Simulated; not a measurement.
AgW: computed property card

AgW:
```yaml
crystal:
  lattice:
    - [0.00000, 2.63332, 2.63332]
    - [2.63332, 0.00000, 2.63332]
    - [2.63332, 2.63332, 0.00000]
  atoms:
    - { symbol: Ag, position: [0.00000, 0.00000, 0.00000] }
    - { symbol: W, position: [0.50000, 0.50000, 0.50000] }
```

Space group Fm-3m (No. 225), rock salt; conventional cell a = b = c = 5.267 Å, α = β = γ = 90.00°.

Method: the unnamed program at the PBEsol level (PAW). The cell and atoms are relaxed at this level. Other levels are named where they apply.

### Cell and energy

```yaml
volume_per_atom: 18.26 Å³
density: 13.26 g/cm³
Formation energy from the elements (no fitted shifts): 2.04 eV/atom
```

### Electronic structure

```yaml
electronic_character: metallic (no gap)
Density of states at the Fermi level: 1.1 states/eV per atom (mean over ±0.08 eV)
Gap with spin–orbit coupling: none (metallic)
```

### Mechanics

```yaml
Bulk modulus (Birch–Murnaghan fit): 173 GPa
Pressure derivative B′: 4.9
Elastic constants (relaxed ions, GPa): C11 = 406, C12 = 57.7, C44 = -18.9
mechanical_stability: unstable (C has a negative eigenvalue)
```

### Phonons

```yaml
highest_zone_centre_frequency: 4.54 THz
zone_centre_stability: no imaginary mode at Γ
```

The start of the workflow was typed in or built on a structure type; neither database checked (COD, Materials Project) lists it. Its standing as an ambient phase is unchecked. The PBEsol relaxation kept the symmetry of its start. No spin polarisation was allowed. Its formation energy is positive at this level, so the cell may be metastable or incomplete. As this level gives no gap, shear constants depend on the k-mesh and smearing (Fermi–Dirac, 0.1 eV here). As this level gives no gap, phonon frequencies hold no LO–TO term and depend on the k-mesh and smearing (Fermi–Dirac, 0.1 eV here). The references are the lowest solids computed at this level, not always the standard phases. Spin–orbit coupling is left out wherever it is not named.

Potentials: the earlier of the program's two PAW sets. The files were generated under PBE; for other functionals the program regenerates the frozen cores, and for LDA and PBEsol the local potential too.
